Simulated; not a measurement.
Formation energies at 0 K from r²SCAN in a plane-wave PAW code, against the elements in the same set-up, with no fitted corrections:

| phase | ΔH_f (eV/atom) |
|---|---|
| GeRh2, Pnma (Ge on 4c, Rh on 4c, Rh on 4c) | -0.470 |
| GeRh, Pnma (Ge on 4c, Rh on 4c) | -0.561 |
| Ge3Rh5, Pbam (Pearson symbol oP16) | -0.475 |

Question: Is Ge3Rh5, Pbam (Pearson symbol oP16) stable against these phases and the elements?

Answer: The lowest competing mixture is 0.75 GeRh2 + 0.25 GeRh (fractions of atoms) at -0.493 eV/atom, so it lies 17 meV/atom above it and would decompose. The full set behind this holds at least three quarters of the ordered compounds of these elements in the selection from the Crystallography Open Database that was checked; others could change the result.

Standing as an ambient phase not checked: Ge3Rh5, Pbam (Pearson symbol oP16); GeRh2, Pnma (Ge on 4c, Rh on 4c, Rh on 4c); GeRh, Pnma (Ge on 4c, Rh on 4c). All cells were relaxed under the symmetry of their starts (and spin orders); stability against distortions was not tested throughout. Rows with no word on spin ran without spin polarisation. Scalar-relativistic: spin–orbit coupling is off unless named, which matters more the heavier the elements.

Potentials: the later of the program's two PAW sets.

Formation energies count from the lowest solids of the elements computed at the same level, not from gases.
